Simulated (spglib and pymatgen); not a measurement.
**ZnCl2: a form to analyse**

Space group P4₂/nmc, origin choice 1 (No. 137); a = b = 3.685 Å, c = 10.887 Å, α = β = γ = 90.00°

```csv
atom,site,symmetry,x,y,z
Zn,2a,-4m2,0.0000,0.0000,0.0000
Cl,4d,2mm.,0.5000,0.0000,0.1231
```

Task: Which lines does a powder of this crystal give with Cu Kα radiation (λ = 1.54184 Å)?

Result: Simulated powder pattern, Cu Kα, λ = 1.54184 Å (kinematic, ideal powder, no thermal factors, no anomalous dispersion; the 30 strongest lines at most, above 1 %, up to 2θ = 90°):

```json
[
 {"2θ (°)": "16.28", "I/Imax (%)": "76", "hkl": "(002)"},
 {"2θ (°)": "25.52", "I/Imax (%)": "100", "hkl": "(101)"},
 {"2θ (°)": "29.26", "I/Imax (%)": "74", "hkl": "(102)"},
 {"2θ (°)": "34.69", "I/Imax (%)": "45", "hkl": "(103)"},
 {"2θ (°)": "38.29", "I/Imax (%)": "32", "hkl": "(112)"},
 {"2θ (°)": "48.36", "I/Imax (%)": "64", "hkl": "(114)"},
 {"2θ (°)": "48.57", "I/Imax (%)": "17", "hkl": "(105)"},
 {"2θ (°)": "49.46", "I/Imax (%)": "30", "hkl": "(200)"},
 {"2θ (°)": "50.29", "I/Imax (%)": "3.3", "hkl": "(006)"},
 {"2θ (°)": "52.42", "I/Imax (%)": "14", "hkl": "(202)"},
 {"2θ (°)": "56.47", "I/Imax (%)": "21", "hkl": "(211)"},
 {"2θ (°)": "56.53", "I/Imax (%)": "8.8", "hkl": "(106)"},
 {"2θ (°)": "58.51", "I/Imax (%)": "16", "hkl": "(212)"},
 {"2θ (°)": "61.83", "I/Imax (%)": "16", "hkl": "(213)"},
 {"2θ (°)": "62.36", "I/Imax (%)": "8.6", "hkl": "(116)"},
 {"2θ (°)": "65.10", "I/Imax (%)": "6.6", "hkl": "(107)"},
 {"2θ (°)": "69.01", "I/Imax (%)": "5.1", "hkl": "(008)"},
 {"2θ (°)": "71.84", "I/Imax (%)": "9.7", "hkl": "(215)"},
 {"2θ (°)": "72.55", "I/Imax (%)": "8.7", "hkl": "(220)"},
 {"2θ (°)": "73.21", "I/Imax (%)": "4.0", "hkl": "(206)"},
 {"2θ (°)": "74.94", "I/Imax (%)": "4.4", "hkl": "(222)"},
 {"2θ (°)": "78.33", "I/Imax (%)": "3.7", "hkl": "(301)"},
 {"2θ (°)": "78.38", "I/Imax (%)": "6.6", "hkl": "(216)"},
 {"2θ (°)": "80.08", "I/Imax (%)": "3.1", "hkl": "(302)"},
 {"2θ (°)": "82.99", "I/Imax (%)": "3.2", "hkl": "(303)"},
 {"2θ (°)": "84.25", "I/Imax (%)": "3.1", "hkl": "(109)"},
 {"2θ (°)": "85.14", "I/Imax (%)": "5.7", "hkl": "(312)"},
 {"2θ (°)": "85.93", "I/Imax (%)": "5.8", "hkl": "(217)"},
 {"2θ (°)": "89.54", "I/Imax (%)": "10", "hkl": "(208)"}
]
```

Structure: Materials Project mp-567279, relaxed with DFT. (spglib and pymatgen; tolerance 0.01 Å.)
